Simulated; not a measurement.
TaS₂ (CdI2 type)

Space group P-3m1 (No. 164); a = b = 3.3664 Å, c = 5.9543 Å, α = β = 90.00°, γ = 120.00°

```tsv
atom	site	symmetry	x	y	z
Ta	1a	-3m.	0.0000	0.0000	0.0000
S	2d	3m.	0.3333	0.6667	0.2551
```

This relaxed cell (volume V₀) is scaled evenly in all directions, its shape held. The atoms relax within the cell's symmetry.

Calculation: r2SCAN+rVV10 (plane waves to 500 eV, PAW, scalar-relativistic). k mesh 16×16×8 (Γ-centred), Fermi-Dirac smearing 0.05 eV. E stands for the smeared free energy. Spin-orbit coupling is left out, though Ta is heavy. TaS2 is run without spin polarisation. TaS2 was relaxed with its symmetry unable to fall. The zero of ΔE is the relaxed starting cell.

### Question
Predict the ΔE (kJ/mol of atoms) at V/V₀ = 0.970, 0.985, 1.030, 1.045, 1.060.

### Answer
| V/V₀ | ΔE (kJ/mol of atoms) |
|---|---|
| 0.970 | 0.3 |
| 0.985 | 0.1 |
| 1.030 | 0.3 |
| 1.045 | 0.6 |
| 1.060 | 1.1 |

(Under strain, the slope of the energy per volume gives the stress and its curvature an elastic modulus.)
